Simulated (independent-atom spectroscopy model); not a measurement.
Calculated: angle-resolved photoelectron peak ratio of a uniform film on a substrate, with effective attenuation lengths from TPP-2M inelastic mean free paths (nominal band gaps) corrected for elastic scattering by the single-scattering albedo, Dirac-Hartree-Slater cross sections, magic-angle geometry in the dipole approximation. Angles are from the surface normal. Film TiO₂ (4 g/cm³) on GaN (6.15 g/cm³), photon energy 1486.7 eV, peaks O 1s (film) and Ga 2p3/2 (substrate).

Attenuation lengths: 1.77 nm for the film peak in the film, 0.811 nm for the substrate peak in the film and 0.707 nm in the substrate.

Problem. The model is R = R∞·[1 − exp(−d/(L_f cos θ))]/exp(−d/(L_s cos θ)), with L_f and L_s the lengths of the film and substrate peaks in the film, and R∞ = 0.4669 the ratio of the two bulk signals. How thick is the film?

| emission angle (°) | film/substrate ratio |
| --- | --- |
| 0 | 0.839 |
| 10 | 0.867 |
| 20 | 0.957 |
| 30 | 1.15 |
| 40 | 1.53 |
| 45 | 1.86 |
| 50 | 2.39 |
| 55 | 3.29 |

Solution. d = 1.1 nm. At normal emission 1 − exp(−d/L_f) = 0.463 and exp(−d/L_s) = 0.257, which gives R ≈ 0.839.
